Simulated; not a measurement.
**Rb₂HfCl₆, before and after**

The guess for Rb₂HfCl₆ was made by a generator: perovskite family, tilts a0a0a0, rock-salt order on the B sites (Fm-3m, No. 225) (A site Rb; B site Hf vacant; X site Cl). The dimensions are guesses.

start.cif

```cif
data_structure
_symmetry_space_group_name_H-M 'Fm-3m'
_symmetry_Int_Tables_number 225
_cell_length_a 10.3965
_cell_length_b 10.3965
_cell_length_c 10.3965
_cell_angle_alpha 90.000
_cell_angle_beta 90.000
_cell_angle_gamma 90.000
_cell_volume 1123.73
loop_
_atom_site_label
_atom_site_type_symbol
_atom_site_symmetry_multiplicity
_atom_site_Wyckoff_symbol
_atom_site_fract_x
_atom_site_fract_y
_atom_site_fract_z
_atom_site_occupancy
Rb1 Rb 8 c 0.25000 0.75000 0.75000 1
Hf1 Hf 4 a 0.00000 0.00000 0.00000 1
Cl1 Cl 24 e 0.24451 0.00000 0.00000 1
```

The calculation used an electronic-structure code, DFT PBE, scalar-relativistic, plane waves, PAW. Cutoff 420 eV, Gaussian smearing, Γ-centred meshes. In between, the cell is made exact in the group found at 0.06 Å. The steps can't lower the symmetry of their start. No spin polarisation.

end.cif

```cif
data_structure
_symmetry_space_group_name_H-M 'Fm-3m'
_symmetry_Int_Tables_number 225
_cell_length_a 10.4408
_cell_length_b 10.4408
_cell_length_c 10.4408
_cell_angle_alpha 90.000
_cell_angle_beta 90.000
_cell_angle_gamma 90.000
_cell_volume 1138.15
loop_
_atom_site_label
_atom_site_type_symbol
_atom_site_symmetry_multiplicity
_atom_site_Wyckoff_symbol
_atom_site_fract_x
_atom_site_fract_y
_atom_site_fract_z
_atom_site_occupancy
Rb1 Rb 8 c 0.25000 0.75000 0.75000 1
Hf1 Hf 4 a 0.00000 0.00000 0.00000 1
Cl1 Cl 24 e 0.23631 0.00000 0.00000 1
```

The symmetry stays Fm-3m (No. 225). The volume per atom grows by 1.3 %, from 31.2 to 31.6 Å³. The shortest distance goes from 2.54 Å (Hf–Cl) to 2.47 Å (Hf–Cl).

```json
{"Volume per atom": "31.62 Å³", "Density": "3.28 g/cm³", "Formation energy": "−2.031 eV/atom", "Gap on the 4×4×4 mesh of the 9-atom cell": "4.16 eV"}
```

Energies over the elements count from the elements' standard structures at the same level (Cl₂ as a molecule), with no fitted energy shifts. It lies below the elements, which doesn't yet make it stable against other compounds or structures.

The last run used Gaussian smearing of 0.02 eV. These runs have no spin–orbit coupling, which can matter for Hf. Kohn–Sham gaps at this level usually fall short of measured ones. Symmetry constrained the relaxation, so the result can be a saddle point. In all, the 3 runs took 63 s on 1 thread of Intel(R) Xeon(R) Platinum 8488C (Sapphire Rapids) (shared host).
